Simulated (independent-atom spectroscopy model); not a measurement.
# YCoC: electron backscattering and penetration

Material: YCoC, density 5.835 g/cm³ (from a DFT-relaxed cell). Monte Carlo simulation with 6000 electron tracks, free-atom Dirac elastic cross sections and the Joy-Luo stopping power; no straggling, secondaries or channelling.

Input settings:

```yaml
task: "sem"
elements: ["Y", "Co", "C"]
counts: [1, 1, 1]
density: 5.835   # g/cm^3
beam_energy: [10, 15, 50]   # keV
tilt: 0   # deg
```

Beam tilt 0° from the normal.

```
beam (keV)  backscatter coefficient  mean exit energy / beam energy  depth holding 99 % of tracks (nm)  median deposition depth (nm)  radius holding 90 % of exits (nm)
        10                     0.30                            0.69                                500                           160                                270
        15                     0.31                            0.69                                970                           300                                550
        50                     0.31                            0.69                               7200                          2300                               4200
```

Run: 2.6 s of CPU time on 1 thread of Intel(R) Xeon(R) Processor @ 2.60GHz (shared host), peak memory 0.87 GiB.
